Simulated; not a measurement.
From a trial cell to the properties of Fr₃Bi (space group Fm-3m, from a cell of Cs3Bi)

Level of theory: DFT, PBEsol, scalar-relativistic, no spin polarisation; plane waves to 600 eV with PAW datasets, 6×6×6 k-mesh, Gaussian smearing of 0.05 eV; PAW files: the program's generated set soft_2.

The structure was built from a prototype; whether the compound forms in it isn't claimed.

The first cell:

```cif
data_structure
_symmetry_space_group_name_H-M 'P 1'
_symmetry_Int_Tables_number 1
_cell_length_a 7.1610
_cell_length_b 7.1610
_cell_length_c 7.1610
_cell_angle_alpha 60.000
_cell_angle_beta 60.000
_cell_angle_gamma 60.000
_cell_volume 259.66
loop_
_atom_site_label
_atom_site_type_symbol
_atom_site_fract_x
_atom_site_fract_y
_atom_site_fract_z
_atom_site_occupancy
Bi1 Bi 0.00000 0.00000 0.00000 1
Fr1 Fr 0.25000 0.25000 0.25000 1
Fr2 Fr 0.75000 0.75000 0.75000 1
Fr3 Fr 0.50000 0.50000 0.50000 1
```

The runs in order:

```tsv
run	level	k-mesh	kind	V (Å³/atom)	P (GPa)	E − E(final) (meV/atom)	gap on the mesh (eV)
1	PBEsol	6×6×6	fixed cell	64.91	-1.4	65.1	metal
2	PBEsol	6×6×6	fixed cell	64.31	-1.4	59.9	metal
3	PBEsol	6×6×6	fixed cell	61.10	-1.2	34.2	metal
4	PBEsol	6×6×6	fixed cell	58.04	-0.9	14.0	metal
5	PBEsol	6×6×6	fixed cell	55.14	-0.6	0.0	metal
```

At this volume the pressure is -0.60 GPa; it isn't quite the equilibrium of this level of theory.

The final structure (symmetry read at 0.01 Å). The structure is cubic, space group Fm-3m (No. 225). The conventional cell has a = 9.591 Å, b = 9.591 Å, c = 9.591 Å, α = 90.00°, β = 90.00°, γ = 90.00°. Bi (site symmetry m-3m) has 8 Fr at 4.15 Å as nearest neighbours. Around Fr (site symmetry -43m) lie 4 Bi at 4.15 Å and 4 Fr at 4.15 Å. Fr (site symmetry m-3m) has 8 Fr at 4.15 Å as nearest neighbours. (Shells end 15 % past the nearest neighbour.)

```
atom  site  symmetry       x       y       z
  Bi    4a      m-3m  0.0000  0.0000  0.0000
  Fr    8c      -43m  0.2500  0.7500  0.7500
  Fr    4b      m-3m  0.5000  0.0000  0.0000
```

- At the final geometry the gap, band path included, is zero (metallic).
- The runs in the table took roughly 4 core-minutes.

**What lies behind the numbers.**

Formal charges Bi³⁻, Fr⁺ balance and leave closed shells on every ion, yet the run finds no gap: the anions' valence bands overlap the cations' empty bands by 0.4 eV on the mesh. Semilocal functionals make gaps too small, by up to about 1 eV in such compounds, so the real crystal may have a narrow gap or be a semimetal.

Spin–orbit coupling, which matters for such heavy elements, is left out.
